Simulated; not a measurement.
GdN (rock salt, Fm-3m) under volume change, PBEsol in a plane-wave PAW code, scaled uniformly.

```json
[
 {"V (Å³/atom)": "13.569", "E − E(relaxed) (meV/atom)": "70.3", "P (GPa)": "18.14"},
 {"V (Å³/atom)": "14.017", "E − E(relaxed) (meV/atom)": "29.6", "P (GPa)": "11.17"},
 {"V (Å³/atom)": "14.464", "E − E(relaxed) (meV/atom)": "7.0", "P (GPa)": "5.15"},
 {"V (Å³/atom)": "14.911", "E − E(relaxed) (meV/atom)": "0.0", "P (GPa)": "0.00"},
 {"V (Å³/atom)": "15.359", "E − E(relaxed) (meV/atom)": "6.3", "P (GPa)": "-4.43"},
 {"V (Å³/atom)": "15.806", "E − E(relaxed) (meV/atom)": "24.1", "P (GPa)": "-8.24"},
 {"V (Å³/atom)": "16.253", "E − E(relaxed) (meV/atom)": "51.8", "P (GPa)": "-11.50"}
]
```

Question: What does a third-order Birch–Murnaghan fit give for V₀, B₀ and B′?

Answer: V₀ = 14.91 Å³/atom, B₀ = 159 GPa, B′ = 4.0.

Symmetry was held in the PBEsol relaxation. Magnetic state: ferromagnetic, chosen from 3 collinear starts compared on coarse meshes (ties went to the first, and starts can fall back to one state), not a proven ground state. Caveat: open 4f shells can settle in a state that is not the lowest. No Hubbard U is applied. Scalar-relativistic: spin–orbit coupling is off unless named, which matters more the heavier the elements.

Potentials: the later of the program's two PAW sets.
